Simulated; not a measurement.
Monolayer Ta2F2N (M2XT2 MXene (hcp sites)-type, P-3m1 in the vacuum cell, 5 atoms) under equal strain ε along x and y, atoms relaxed, DFT-PBE with PAW potentials. Strained cells keep size and symmetry, so buckling is not allowed; words on stability below refer to the unstrained layer.

```json
[
 {"ε (%)": "-4", "tension xx (N/m)": "-15.11"},
 {"ε (%)": "-2", "tension xx (N/m)": "?"},
 {"ε (%)": "0", "tension xx (N/m)": "0.00"},
 {"ε (%)": "2", "tension xx (N/m)": "5.49"},
 {"ε (%)": "4", "tension xx (N/m)": "10.14"}
]
```

Q: Fit the shown tensions and predict the withheld one.

A: A parabola gives σ = -0.09 + 314.9ε + (-1507)ε² N/m, whose slope estimates C11 + C12. At ε = -0.02 that is -6.99 N/m. The run itself gave -6.80 N/m.

The layer was typed in or built on a layer type; whether it exists free-standing was not checked. The cell was relaxed with PBE under the symmetry of its start; its stability against distortions is not shown here. The workflow began spin-polarised and lost its moments. Scalar-relativistic: spin–orbit coupling is off unless named, which matters more the heavier the elements.

Potentials: the later of the program's two PAW sets.
